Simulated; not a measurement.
A starting guess for Br:

```yaml
crystal:
  lattice:
    - [0.00000, 2.36333, 2.36333]
    - [2.36333, 0.00000, 2.36333]
    - [2.36333, 2.36333, 0.00000]
  atoms:
    - { symbol: Br, position: [0.00000, 0.00000, 0.00000] }
```

**Question.** What pressure does PBE+D3(BJ) in a plane-wave PAW code find here?

**Answer.** -1.7 GPa.

**Question.** Cell and atoms are relaxed under the start's symmetry. What changes?

**Answer.** The volume shrinks by 5.8 % and the energy changes by -9 meV/atom; space group Fm-3m. Structure at the end of this first relaxation, on a coarse k-mesh:
```yaml
crystal:
  lattice:
    - [0.00000, 2.31671, 2.31671]
    - [2.31671, 0.00000, 2.31671]
    - [2.31671, 2.31671, 0.00000]
  atoms:
    - { symbol: Br, position: [0.00000, 0.00000, 0.00000] }
```

The cell is a constructed one: a structure type filled with these elements; neither database checked (COD, Materials Project) lists it. It is not the usual solid phase (space group No. 64). The cell was relaxed with PBE+D3(BJ) under the symmetry of its start. At this level the phase is dynamically unstable (imaginary phonons). The substance is a gas or liquid at ambient conditions.

Potentials: the later of the program's two PAW sets.
